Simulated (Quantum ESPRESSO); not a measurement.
```yaml
crystal:
  lattice:
    - [3.96929, 2.29167, 3.33497]
    - [-3.96929, 2.29167, 3.33497]
    - [0.00000, -4.58334, 3.33497]
  atoms:
    - { symbol: Cs, position: [0.00130, 0.00130, 0.00130] }
    - { symbol: Ge, position: [0.47708, 0.47708, 0.47708] }
    - { symbol: Br, position: [0.02866, 0.50547, 0.50547] }
    - { symbol: Br, position: [0.50546, 0.02866, 0.50547] }
    - { symbol: Br, position: [0.50547, 0.50547, 0.02866] }
```
The geometry is a computed Materials Project entry, not a measured one. It is CsGeBr3 in R3m; whether this form has been observed was not checked. Stability against distortions was not tested. Forces on the atoms reach 0.20 eV/Å at this level.

A lattice sum over point charges, one formal value an element (Cs +1, Ge +2, Br -1), with no Sternheimer factor, costs far less than a self-consistent run. Taken along the main axis of each site's self-consistent tensor, it gives:

| site | V along that axis, point charges (a.u.) |
|---|---|
| Cs (atom 1) | 0.000 |
| Ge (atom 2) | 0.002 |
| Br (atoms 3, 4, 5) | 0.037 |

### Question
How do the values of a PBE PAW density (pw.x of a modified build of Quantum ESPRESSO, JTH datasets) with the all-electron reconstruction of Petrilli and co-workers compare?

### Answer
| site | Vzz, PAW (a.u.) | PAW over point charges |
|---|---|---|
| Cs | 0.073 | – |
| Ge | -0.288 | – |
| Br | 2.816 | 76 |
  Cores are frozen. Against all-electron runs on small test molecules, this scheme's |Vzz| missed by −5 % on Br. Cs, Ge had no test against all-electron runs. Spin–orbit coupling is left out, a limit on Cs.
